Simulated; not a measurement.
The relaxed structure here is a generated cell of WS2: the first start was made by a random draw of sites in a space group, and the end was not matched to a known phase here, so it may be hypothetical. Known forms of WS2 include space group No. 194.

One stationary structure of WS2. Space group Pn-3m (No. 224), AFLOW prototype A2B_cP6_224_b_a (C3, as in Cu2O). Method: PBEsol (plane waves to 420 eV, PAW, scalar-relativistic).

```cif
data_S4W2
_chemical_formula_sum 'S4 W2'
_space_group_name_H-M_alt 'Pn-3m :1'
_space_group_IT_number 224
_space_group_name_Hall 'P 4n 2 3 -1n'
_cell_length_a 5.10615
_cell_length_b 5.10615
_cell_length_c 5.10615
_cell_angle_alpha 90.000
_cell_angle_beta 90.000
_cell_angle_gamma 90.000
loop_
_atom_site_label
_atom_site_type_symbol
_atom_site_symmetry_multiplicity
_atom_site_Wyckoff_symbol
_atom_site_fract_x
_atom_site_fract_y
_atom_site_fract_z
_atom_site_occupancy
S1 S 4 c 0.75000 0.75000 0.75000 1
W1 W 2 a 0.00000 0.00000 0.00000 1
```

| Item | Value |
|---|---|
| Volume per atom | 22.19 Å³ |
| Band gap | zero (metallic) |
| Density of states at the Fermi level | about 0.54 states/eV/atom (0.05 eV Fermi–Dirac broadening, 9×9×9 k-mesh) |
| Shortest distances | S–W 2.21 Å |
| k-mesh | 9×9×9 |

Band energies at high-symmetry points (eV from the Fermi level; labels of this space group; no spin-orbit coupling), from −5 eV up to 1.5 eV:

```json
[
 {"point": "Γ", "energies": "-2.21 -2.21 -2.21 -1.95 -1.95 -1.95 -1.36 -1.36 -1.09 -1.09 -1.09"},
 {"point": "X", "energies": "-4.60 -4.60 -4.31 -4.31 -2.62 -2.62 -2.35 -2.35 -0.48 -0.48 1.40 1.40"},
 {"point": "M", "energies": "-4.71 -4.71 -4.34 -4.34 -3.08 -3.08 -2.49 -2.49 -0.48 -0.48"},
 {"point": "R", "energies": "-4.70 -4.70 -4.70 -3.60 -3.60 -1.34 -1.34 -1.34 -1.26 -1.26 0.01 0.01 0.01"}
]
```

No spin polarisation in the result.

The run could not lose the symmetry of its start, so the end can be a saddle point.
